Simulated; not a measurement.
In plane-wave PAW r²SCAN, B₆P in the trigonal phase (R-3m; B on 18h, B on 18h, P on 6c) relaxes to a = 5.979 Å, c = 11.829 Å. Against the elements it lies at -0.33 eV/atom, with no fitted shifts.

It is gapped at this level: 2.67 eV (indirect). The valence maximum lies at T and the conduction minimum at L (3 equivalent valleys). HSE06 on the same cell gives 3.22 eV. Electrons at the band edge weigh 0.19, 0.52, 1.0 mₑ (principal values). The hole mass is 0.32, 1.0, 1.0 mₑ (principal values).

The bulk modulus is 206 GPa. Bader charges are B +0.12 to +0.14, P -0.81 e.

The workflow started from a Materials Project entry (that database holds measured and hypothetical structures alike); the Crystallography Open Database copy checked does not list it. Whether it is the stable phase at ambient conditions was not checked. Symmetry was held in the r²SCAN relaxation; whether a distortion lowers the energy is not shown. The references are the lowest solids computed at this level, not always the standard phases.

Potentials: the earlier of the program's two PAW sets. The files were generated under PBE; for other functionals the program regenerates the frozen cores, and for LDA and PBEsol the local potential too.
